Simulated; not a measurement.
ReB2:
```cif
data_B4Re2
_chemical_formula_sum 'Re2 B4'
_space_group_name_H-M_alt 'P63/mmc'
_space_group_IT_number 194
_space_group_name_Hall '-P 6c 2c'
_cell_length_a 2.91013
_cell_length_b 2.91013
_cell_length_c 7.49619
_cell_angle_alpha 90.000
_cell_angle_beta 90.000
_cell_angle_gamma 120.000
loop_
_atom_site_label
_atom_site_type_symbol
_atom_site_symmetry_multiplicity
_atom_site_Wyckoff_symbol
_atom_site_fract_x
_atom_site_fract_y
_atom_site_fract_z
_atom_site_occupancy
Re1 Re 2 c 0.33333 0.66667 0.25000 1
B1 B 4 f 0.66667 0.33333 0.04765 1
```

Relaxed at zero pressure with DFT-PBE with PAW potentials.

Task: The volume is lowered by 6 % and shape and atoms relax at that volume. What pressure results, and how do the axes share the change?

Result: 23.3 GPa; a -2.3 %, b -2.3 %, c -1.4 %; the energy rises by 38 meV/atom.

Task: Give the new structure.

Result: 
Space group P6₃/mmc (No. 194); a = b = 2.842 Å, c = 7.389 Å, α = β = 90.00°, γ = 120.00°

| atom | site | symmetry | x | y | z |
|---|---|---|---|---|---|
| Re | 2c | -6m2 | 0.3333 | 0.6667 | 0.2500 |
| B | 4f | 3m. | 0.6667 | 0.3333 | 0.0474 |

The phase is kept; no other phase was compared at this pressure.

Space group P6_3/mmc. The workflow started from an entry of the Crystallography Open Database (COD). Whether it is the stable phase at ambient conditions was not checked. The cell was relaxed with PBE under the symmetry of its start; whether a distortion lowers the energy is not shown. The run is not spin-polarised. Scalar-relativistic: spin–orbit coupling is off unless named, which matters more the heavier the elements.

Potentials: the later of the program's two PAW sets.
